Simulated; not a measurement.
The relaxed structure here is a generated cell of Mo: the first start was made by a random draw of sites in a space group, and the end was not matched to a known phase here, so it may be hypothetical. Known forms of Mo include space group No. 229.

The end point of a relaxation of Mo. Space group P6₃/mmc (No. 194), hcp (Mg type). All values below come from r2SCAN (plane waves to 500 eV, PAW, scalar-relativistic).

Space group P6₃/mmc (No. 194); a = 2.9573 Å, b = 2.9573 Å, c = 4.1888 Å, α = 90.00°, β = 90.00°, γ = 120.00°

| atom | site | symmetry | x | y | z |
|---|---|---|---|---|---|
| Mo | 2c | -6m2 | 0.3333 | 0.6667 | 0.2500 |

For Mo, the volume per atom comes out as 15.86 Å³. The density is 10.04 g/cm³. The band gap is no gap (metallic), the density of states at the Fermi level is about 0.96 states/eV/atom (0.05 eV Fermi–Dirac broadening, 18×18×11 k-mesh) and the shortest distances is Mo–Mo 2.70 Å. The k-mesh is 18×18×11.

No spin polarisation in the result.

The run could not lose the symmetry of its start: the end is stationary, and may be a saddle point rather than a minimum.
